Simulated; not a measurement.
Task: AlPd (CsCl type, Pm-3m) is relaxed with plane-wave PAW r²SCAN. What lattice parameters of the conventional cell result?

Result: a = 3.052 Å.

The start of the workflow was typed in or built on a structure type; the Crystallography Open Database copy checked does not list it. Whether it is the stable phase at ambient conditions was not checked. The cell was relaxed with r²SCAN under the symmetry of its start; whether a distortion lowers the energy is not shown. No spin polarisation was allowed.

Potentials: the earlier of the program's two PAW sets.
